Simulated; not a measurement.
## Electric field gradients in TaGaO4

The cell is a computed structure from the Materials Project (it need not be an observed phase), atoms as given.

Space group Pna2_1 (No. 33); a = 5.6410, b = 9.3757, c = 5.0037 Å.

```csv
site,Wyckoff,site symmetry,x,y,z
Ta,4a,1,0.5804,0.6273,0.7627
Ga,4a,1,0.4349,0.8798,0.2453
O9,4a,1,0.6452,0.7405,0.0754
O10,4a,1,0.8762,0.7372,0.5757
O13,4a,1,0.1375,0.9916,0.4233
O14,4a,1,0.3585,0.9868,0.9176
```

One atom of each set is listed.

All values are calculated (DFT, r2SCAN, plane waves and PAW, scalar-relativistic, 500 eV cutoff, Γ-centred 4×3×5 k-points, Fermi–Dirac smearing 0.02 eV), not measured.

V_zz is the principal component of the electric field gradient with the largest magnitude, η = (V_xx − V_yy)/V_zz and C_Q = eQV_zz/h.

¹⁸¹Ta: I = 7/2, Q = 3170 mb; ⁷¹Ga: I = 3/2, Q = 107.0 mb; ¹⁷O: I = 5/2, Q = -25.58 mb. Quadrupole moments are those of Pyykkö's year-2017 table.

Problem. Which values are expected at the nuclei?

Solution. 

| site | atoms | first shell | V_zz (10²¹ V/m²) | η | C_Q (MHz) |
| --- | --- | --- | --- | --- | --- |
| Ta | 4 | 6 O at 1.93–2.17 Å | 21.5 | 0.44 | 1648 |
| Ga | 4 | 6 O at 1.92–2.17 Å | 4.38 | 0.15 | 11.3 |
| O9 | 4 | 1 Ta at 1.93 Å, 2 Ga at 1.96–2.16 Å; also 1 Ta at 3.16 Å | 5.26 | 0.73 | -3.25 |
| O10 | 4 | 2 Ta at 1.95–2.17 Å, 1 Ga at 2.01 Å; also 1 Ga at 3.27 Å | -4.55 | 0.34 | 2.81 |
| O13 | 4 | 2 Ta at 1.94–2.06 Å, 1 Ga at 2.17 Å; also 1 Ga at 3.14 Å | -3.54 | 0.47 | 2.19 |
| O14 | 4 | 2 Ga at 1.92–1.97 Å, 1 Ta at 2.05 Å; also 1 Ta at 3.29 Å | -7.17 | 0.66 | 4.44 |

At O10, O13 and O14 V_zz stands upright on the plane through its three neighbours (within 11°) in each case.

At this cell the r2SCAN pressure is -8 GPa, so with r2SCAN the cell would shrink if it were relaxed. The entry's cell may itself be off. Without spin–orbit coupling the gradients at and beside Ta can be off by some per cent, at some sites by more. With these PAW files V_zz is typically within 2 to 3 % of all-electron values, but misses above 10 % occur on Ta.

Cost: the run behind this (24 atoms in its input) needed 3.2 min of wall time on one thread of Arm Neoverse V2. The command was `dft run input.yaml --threads 1 --pin off --max-ram 2560MiB --backend cpu --events-out ev --progress --plain --runs-dir out`. The host was shared, so the time is rough. The program was a development build.
